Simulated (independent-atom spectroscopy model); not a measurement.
## CeAgSb₂: electron backscattering and penetration

Material: CeAgSb₂, density 7.994 g/cm³ (from a cell in the Crystallography Open Database). Monte Carlo simulation with 6000 electron tracks, free-atom Dirac elastic cross sections and the Joy-Luo stopping power; no straggling, secondaries or channelling.

Beam tilt 60° from the normal.

| beam (keV) | backscatter coefficient | mean exit energy / beam energy | depth holding 99 % of tracks (nm) | median deposition depth (nm) | radius holding 90 % of exits (nm) |
| --- | --- | --- | --- | --- | --- |
| 15 | 0.59 | 0.82 | 690 | 180 | 380 |
| 30 | 0.60 | 0.82 | 2100 | 550 | 1200 |
| 50 | 0.59 | 0.83 | 4800 | 1300 | 2700 |

Run: 2.9 s of CPU time on 1 thread of Intel(R) Xeon(R) Processor @ 2.60GHz (shared host), peak memory 0.87 GiB.
